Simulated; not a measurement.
In the unnamed program at the PBEsol level (PAW), Ge3N4 in the cubic phase (Fd-3m; Ge on 16c, Ge on 8b, N on 32e) relaxes to a = 8.231 Å. Ge on 16c has 6 nearest neighbours from 1.99 Å (octahedral); Ge on 8b has 4 nearest neighbours from 1.90 Å (tetrahedral). Against the elements it lies at -0.099 eV/atom, with no fitted shifts.

The Kohn–Sham gap is 2.12 eV (smallest direct gap 2.14 eV). The valence maximum lies on the K–Γ line, 25 % of the way from K and the conduction minimum at Γ. HSE06 on the same cell gives 3.42 eV. Gap from PBEsol with spin–orbit coupling: 2.10 eV. The hole mass is 0.39, 2.5, 3.2 mₑ (principal values).

An equation-of-state fit gives a bulk modulus of 233 GPa. The relaxed-ion elastic constants in GPa are C11 = 378, C12 = 161, C44 = 224. The elastic constants imply a Debye temperature near 774 K. Bader charges are Ge +1.94 to +2.07, N -1.52 e.

The cell was relaxed with PBEsol under the symmetry of its start. The references are the lowest solids computed at this level, not always the standard phases (solids in place of the gases). Scalar-relativistic: spin–orbit coupling is off unless named, which matters more the heavier the elements.

Potentials: the later of the program's two PAW sets.
